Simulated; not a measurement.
A run. Input:

Input:
```yaml
crystal:
  lattice:
    - [-1.4043911504, 1.4043911504, 2.2459422024]
    - [1.4043911504, -1.4043911504, 2.2459422024]
    - [1.4043911504, 1.4043911504, -2.2459422024]
  atoms:
    - { symbol: Ga, position: [0.0, 0.0, 0.0] }
kpoints:
  mp_grid: { grid: [20, 20, 20] }
basis: { xc_grid: 2 }
hamiltonian:
  xc: pbesol
  pseudopotentials: { paw: { folder: ./paw }, kind: paw }
scf:
  occupations: { method: gaussian, width: 0.1 }
relax:
  f_tol: 0.002
  max_steps: 60
  cell: { stress_tol: 0.015 }
output: { eigenvalues: true }
```

Output (shortened):

```
Pseudopotential: Ga, paw, valence charge 13
Functional definition: PBEsol
Crystal: 1 atoms, lattice volume = 17.719 Å³
Basis set: ecut = 420 eV, 339 PW (Γ), exchange–correlation on 48×48×48 points (8 copies of the dense FFT grid, shifted against one another)
Bands: 11, of which v1, the nominal top of the filled ones, is band 7 counted from 1 (6 counted from 0)
Symmetry: 16 space group operations
Space group: I4/mmm (ITA 139), of the structure as read, at distance tolerance 2.6e-5 Å
k-points: 641 of 8000
SCF iter   1: F=—  HF=-3743.213283 eV  |F-HF|=—  |Δ(HF+E_count)|=         —  Δρ=2.22e-2  dr2=7.70e-2  ethr=3.10e-3  ⟨swp⟩=5.0  Hψ=37886  notcnv=0
preconditioner: auto → none
SCF iter   2: F=—  HF=-3743.189504 eV  |F-HF|=—  |Δ(HF+E_count)|=   2.38e-2  Δρ=1.55e-2  dr2=1.25e-2  ethr=5.92e-4  ⟨swp⟩=2.9  Hψ=18775  notcnv=0  defer=299
SCF iter   3: F=—  HF=-3743.188958 eV  |F-HF|=—  |Δ(HF+E_count)|=   5.46e-4  Δρ=5.52e-3  dr2=2.24e-3  ethr=9.65e-5  ⟨swp⟩=2.0  Hψ=12469  notcnv=0  defer=300
SCF iter   4: F=—  HF=-3743.189653 eV  |F-HF|=—  |Δ(HF+E_count)|=   6.95e-4  Δρ=7.60e-4  dr2=5.86e-5  ethr=1.72e-5  ⟨swp⟩=2.1  Hψ=11727  notcnv=0  defer=300
SCF iter   5: F=—  HF=-3743.189644 eV  |F-HF|=—  |Δ(HF+E_count)|=   8.78e-6  Δρ=1.53e-5  dr2=1.12e-8  ethr=7.69e-10  ⟨swp⟩=6.2  Hψ=39886  notcnv=0
SCF iter   6: F=-3743.189644 eV  HF=-3743.189644 eV  |F-HF|=6.32e-11  |Δ(HF+E_count)|=   1.32e-8  Δρ=2.02e-6  dr2=3.33e-10  ethr=8.62e-11  ⟨swp⟩=2.4  Hψ=24372  notcnv=0
SCF 1 converged in 6 iterations: F = -3743.189644 eV  dr2 = 3.33e-10
relax step   1: F+E_penalty+E_count = -3743.18964439 eV  Δ(F+E_penalty+E_count) = +0.000e0 eV  max|allowed force component| = 0.000e0 eV/Å  Δτ_max = 0.0000 Å  P = -0.001 GPa  Ω = 17.719 Å³  (6 SCF iters, dr2 threshold 1.00e-7 eV, accepted)
Crystal: 1 atoms, lattice volume = 17.739 Å³
Basis set: ecut = 420 eV, 347 PW (Γ), exchange–correlation on 48×48×48 points (8 copies of the dense FFT grid, shifted against one another)
iter 1 solved again at ethr=3.80e-8 eV; its pass at ethr=3.10e-3 eV (dr2=4.94e-6 eV) is discarded
SCF iter   1: F=—  HF=-3743.189859 eV  |F-HF|=—  |Δ(HF+E_count)|=         —  Δρ=2.03e-4  dr2=5.74e-6  ethr=3.80e-8  ⟨swp⟩=2.4  Hψ=55871  notcnv=0
preconditioner: auto → none
SCF iter   2: F=—  HF=-3743.189859 eV  |F-HF|=—  |Δ(HF+E_count)|=   4.90e-7  Δρ=9.27e-5  dr2=1.12e-6  ethr=3.80e-8  ⟨swp⟩=1.0  Hψ=7051  notcnv=0
SCF iter   3: F=-3743.189859 eV  HF=-3743.189859 eV  |F-HF|=8.22e-10  |Δ(HF+E_count)|=   8.17e-8  Δρ=5.02e-6  dr2=1.75e-9  ethr=7.69e-10  ⟨swp⟩=3.1  Hψ=24919  notcnv=0
SCF 2 converged in 3 iterations: F = -3743.189859 eV  dr2 = 1.75e-9
relax step   2: F+E_penalty+E_count = -3743.18985859 eV  Δ(F+E_penalty+E_count) = -2.142e-4 eV  max|allowed force component| = 0.000e0 eV/Å  Δτ_max = 0.0000 Å  P = -0.048 GPa  Ω = 17.739 Å³  energy of the carried Pulay correction = -4.288e-6 eV  (3 SCF iters, …
Crystal: 1 atoms, lattice volume = 17.712 Å³
iter 1 solved again at ethr=1.17e-8 eV; its pass at ethr=3.10e-3 eV (dr2=1.52e-6 eV) is discarded
SCF iter   1: F=—  HF=-3743.189886 eV  |F-HF|=—  |Δ(HF+E_count)|=         —  Δρ=1.10e-4  dr2=1.69e-6  ethr=1.17e-8  ⟨swp⟩=2.2  Hψ=55343  notcnv=0
preconditioner: auto → none
SCF iter   2: F=—  HF=-3743.189886 eV  |F-HF|=—  |Δ(HF+E_count)|=   5.78e-8  Δρ=5.40e-5  dr2=3.19e-7  ethr=1.17e-8  ⟨swp⟩=2.0  Hψ=10703  notcnv=0
SCF iter   3: F=—  HF=-3743.189886 eV  |F-HF|=—  |Δ(HF+E_count)|=   3.49e-8  Δρ=1.48e-5  dr2=2.53e-8  ethr=2.68e-10  ⟨swp⟩=3.0  Hψ=27245  notcnv=0
SCF iter   4: F=-3743.189886 eV  HF=-3743.189886 eV  |F-HF|=2.76e-10  |Δ(HF+E_count)|=   2.54e-8  Δρ=2.94e-6  dr2=6.10e-10  ethr=1.95e-10  ⟨swp⟩=4.2  Hψ=23292  notcnv=0
SCF 3 converged in 4 iterations: F = -3743.189886 eV  dr2 = 6.10e-10
relax step   3: F+E_penalty+E_count = -3743.18988571 eV  Δ(F+E_penalty+E_count) = -2.712e-5 eV  max|allowed force component| = 0.000e0 eV/Å  Δτ_max = 0.0000 Å  P = +0.061 GPa  Ω = 17.712 Å³  energy of the carried Pulay correction = +3.935e-6 eV  (4 SCF iters, …
Crystal: 1 atoms, lattice volume = 17.728 Å³
iter 1 solved again at ethr=1.03e-9 eV; its pass at ethr=3.10e-3 eV (dr2=1.34e-7 eV) is discarded
SCF iter   1: F=—  HF=-3743.189885 eV  |F-HF|=—  |Δ(HF+E_count)|=         —  Δρ=2.93e-5  dr2=1.19e-7  ethr=1.03e-9  ⟨swp⟩=2.2  Hψ=55120  notcnv=0
preconditioner: auto → none
SCF iter   2: F=—  HF=-3743.189885 eV  |F-HF|=—  |Δ(HF+E_count)|=   2.02e-7  Δρ=1.77e-5  dr2=2.20e-8  ethr=9.12e-10  ⟨swp⟩=2.8  Hψ=12286  notcnv=0
SCF iter   3: F=-3743.189885 eV  HF=-3743.189885 eV  |F-HF|=3.08e-9  |Δ(HF+E_count)|=   3.71e-9  Δρ=3.87e-6  dr2=2.28e-9  ethr=9.82e-11  ⟨swp⟩=4.0  Hψ=21451  notcnv=0
SCF 4 converged in 3 iterations: F = -3743.189885 eV  dr2 = 2.28e-9
relax step   4: F+E_penalty+E_count = -3743.18988476 eV  Δ(F+E_penalty+E_count) = +9.562e-7 eV  max|allowed force component| = 0.000e0 eV/Å  Δτ_max = 0.0000 Å  P = +0.003 GPa  Ω = 17.728 Å³  energy of the carried Pulay correction = -6.463e-7 eV  (3 SCF iters, …
Crystal: 1 atoms, lattice volume = 17.728 Å³
iter 1 solved again at ethr=7.46e-8 eV; its pass at ethr=3.10e-3 eV (dr2=9.69e-6 eV) is discarded
SCF iter   1: F=—  HF=-3743.189872 eV  |F-HF|=—  |Δ(HF+E_count)|=         —  Δρ=3.05e-4  dr2=3.43e-7  ethr=7.46e-8  ⟨swp⟩=2.2  Hψ=55218  notcnv=0
preconditioner: auto → none
SCF iter   2: F=—  HF=-3743.189882 eV  |F-HF|=—  |Δ(HF+E_count)|=   9.96e-6  Δρ=1.52e-4  dr2=8.56e-8  ethr=2.64e-9  ⟨swp⟩=1.0  Hψ=7108  notcnv=0
SCF iter   3: F=—  HF=-3743.189885 eV  |F-HF|=—  |Δ(HF+E_count)|=   3.24e-6  Δρ=6.13e-6  dr2=2.76e-9  ethr=6.58e-10  ⟨swp⟩=1.8  Hψ=9570  notcnv=0
SCF iter   4: F=—  HF=-3743.189885 eV  |F-HF|=—  |Δ(HF+E_count)|=   2.09e-9  Δρ=2.20e-7  dr2=3.49e-12  ethr=2.12e-11  ⟨swp⟩=2.0  Hψ=11035  notcnv=0
SCF iter   5: F=-3743.189885 eV  HF=-3743.189885 eV  |F-HF|=0.00e0  |Δ(HF+E_count)|=  3.64e-12  Δρ=7.34e-8  dr2=4.94e-13  ethr=1.00e-12  ⟨swp⟩=4.7  Hψ=23662  notcnv=0
SCF 5 converged in 5 iterations: F = -3743.189885 eV  dr2 = 4.94e-13
relax step   5: F+E_penalty+E_count = -3743.18988531 eV  Δ(F+E_penalty+E_count) = -5.496e-7 eV  max|allowed force component| = 0.000e0 eV/Å  Δτ_max = 0.0000 Å  P = +0.003 GPa  Ω = 17.728 Å³  stress off target by 4.46e-3 GPa  SCF on the basis re-selected at …
basis re-selected at this cell: Δ(F+E_penalty+E_count) = -5.496e-7 eV, ΔP =  0.000 GPa vs the last step
SCF converged after 5 iterations
Stability not checked: this state was not tested for a lower state beside it, because too few of the mixer's solves of this state at the end of the SCF gave a …
Free energy (F): -3743.189885 eV
Harris-Foulkes:  -3743.189885 eV  (|F-HF|=0.00e0)
Internal energy: -3743.187972 eV  (E = F + TS)
E sigma→0 (E₀):  -3743.188928 eV
Entropy (-TS):   -0.001914 eV (-1.914 meV/atom)
Fermi energy:    10.463899 eV
--- Per-component energies (eV) ---
  E_band       = -26.525104
  E_kinetic    = 111.545969
  E_local      = -1216.229103  (includes V_loc(G=0)·N_el)
  E_nonlocal   = -96.296710
  E_hartree    = 813.527433
  E_xc         = -63.677074
  E_vxc        = -56.955178  (∫ρ·V_xc dr)
  E_paw        = -1945.815697  (= ΣΔE_a)
  E_vpaw       = -395.644728  (= ΣTr[D̂ρ^β])
  E_aug_tail   = -0.000237  (compensation charges beyond the density's cutoff)
  E_ewald      = -1347.105531
  E_core_change = 0.862979  (= ΣΔE_core)
  E_smearing   = -0.001914  (= −TS)
  E_closure    = 0.000000  (closes the sum)
  Σ components = -3743.189885   (vs F -3743.189885, Δ=0.00e0)
  [band-id]    e_kinetic+e_local+e_nonlocal+2·e_hartree+e_vxc+e_vpaw+e_augmentation_tail = -26.525122   (vs E_band -26.525104, Δ=-1.77e-5)
--- Forces (eV/Å), atoms counted from 1 ---
  atom   1  Ga     0.00000000     0.00000000     0.00000000
  max |Σ_I F_I| component: 0.0 eV/Å
--- Stress (GPa, compression-positive) ---
        0.004456       0.000000       0.000000
        0.000000       0.004456       0.000000
        0.000000       0.000000       0.000409
  P = ⅓ Tr σ = 0.0031 GPa (0.031 kbar)
--- Band table (eV; the first three rows and the last of 641) ---
  k-point 0: bands = ["-4.5834", "-4.4316", "-4.4316", "-4.4277", "-4.2700", "-1.1024", "23.3367", "23.3743", "23.3743", "26.5933", "26.8652"]
  k-point 1: bands = ["-4.5732", "-4.4371", "-4.4278", "-4.4240", "-4.2750", "-1.0048", "22.5359", "22.7536", "23.0233", "25.4230", "27.5871"]
  k-point 2: bands = ["-4.5435", "-4.4532", "-4.4167", "-4.4142", "-4.2898", "-0.7108", "21.0871", "21.5612", "22.1783", "23.9550", "28.3438"]
  k-point 640: bands = ["-4.7161", "-4.6301", "-4.2106", "-4.2081", "-4.2081", "6.3750", "6.6782", "17.1588", "17.1588", "20.3231", "21.2123"]
--- Relaxed structure (4 steps of the walk, 4 accepted, 1 SCFs on fresh bases) ---
  F+E_penalty+E_count = -3743.18988531 eV   max|allowed force component| = 0.000e0 eV/Å   (the final SCF, on the basis selected at the relaxed cell)
  cell:  # Å, volume = 17.7280 Å³
    - [-1.400258066574913, 1.400258066574913, 2.260385668275126]
    - [1.400258066574913, -1.400258066574913, 2.260385668275126]
    - [1.400258066574913, 1.400258066574913, -2.260385668275126]
  atoms:
    - { symbol: Ga, position: [0.0, 0.0, 0.0] }
```

Cost: around 16 core-seconds (rough) on shared cores.

The workflow started from a Materials Project entry (that database holds measured and hypothetical structures alike); the Crystallography Open Database copy checked does not list it. It is not the phase usual at ambient conditions (space group No. 64). The PBEsol relaxation kept the symmetry of its start; whether a distortion lowers the energy is not shown. Scalar-relativistic: spin–orbit coupling is off unless named, which matters more the heavier the elements.

Potentials: the earlier of the program's two PAW sets. The files were generated under PBE; for other functionals the program regenerates the frozen cores, and for LDA and PBEsol the local potential too.

The program is a plane-wave DFT code.
